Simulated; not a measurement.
Method: r²SCAN, scalar-relativistic; no spin polarisation; PAW, 600 eV, 10×10×8 k-mesh, Gaussian smearing of 0.05 eV; PAW files: the program's generated set soft_2.

The calculation on XAs, where X is one element, gave:

```
Space group                                  : P-6m2 (No. 187)
Conventional cell                            : a = 4.384 Å, b = 4.384 Å, c = 4.019 Å, α = 90.00°, β = 90.00°, γ = 120.00°
Volume                                       : 33.45 Å³/atom
Band gap                                     : 0.02 eV (close to the smearing width) (band path included; the mesh alone gives 0.12 eV)
Smallest direct gap                          : 0.05 eV
Bader charges                                : X 1.79; As -1.79 e
f electrons (orthogonalised atomic orbitals) : X 0.43
Bulk modulus (Birch–Murnaghan)               : 57 GPa
Pressure derivative B0′                      : 3.9
```

Sites: X on 1a, As on 1f.

Problem. Which element is X?
A. Ac
B. Fr
C. Ra
D. Th

Solution. A. X is Ac, so the compound is AcAs.

The structure was built from a prototype; whether the compound forms in it isn't claimed.

No spin–orbit coupling, a notable omission for heavy elements.

Wall time of the runs with 2 atoms in the input, where recorded: r2SCAN fixed-volume relaxation (5 runs), 55 to 69 s each; r2SCAN single point, 68 s. They ran on 2 threads of Arm Neoverse V2. The times give a sense of scale, and aren't a controlled comparison. The hosts were shared, and the program was a development build.
